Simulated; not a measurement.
Crystals of one structure type (rock salt), relaxed and computed with r²SCAN in a plane-wave PAW code.

```tsv
crystal	a (Å)	ΔH_f (eV/atom)	spin order, net moment (μB/atom)	B₀ by P(V) fit (GPa)
CoC	3.983	0.86	ferromagnetic; net 0.22	322
AlCo	4.733	0.47	moments vanished	131
CoMo	[?]	[?]	[?]	[?]
MoPd	5.184	1.17	not spin-polarised	184
CoW	4.835	1.03	moments vanished	250
TaMo	5.311	1.07	not spin-polarised	177
```

### Question
Fill in the missing entries.

### Answer

- CoMo, a (Å): 4.820
- CoMo, ΔH_f (eV/atom): 0.95
- CoMo, spin order, net moment (μB/atom): ferromagnetic; net 0.17
- CoMo, B₀ by P(V) fit (GPa): 225

Spin orders computed, not proven ground states: CoC, rock salt ferromagnetic; CoMo, rock salt ferromagnetic. Typed or built starts, not in the databases checked: CoC, rock salt; AlCo, rock salt; CoMo, rock salt; MoPd, rock salt; CoW, rock salt; TaMo, rock salt. Began spin-polarised and lost the moments: AlCo, rock salt; CoW, rock salt. Unstable at this level: AlCo, rock salt; CoMo, rock salt; MoPd, rock salt; TaMo, rock salt. All cells were relaxed under the symmetry of their starts (and spin orders); stability against distortions was not tested throughout. Named crystals with no word on spin ran without spin polarisation. Spin–orbit coupling is left out wherever it is not named.

Potentials: the earlier of the program's two PAW sets. The files were generated under PBE; for other functionals the program regenerates the frozen cores, and for LDA and PBEsol the local potential too.

Formation energies count from the lowest solids of the elements computed at the same level, not from gases.
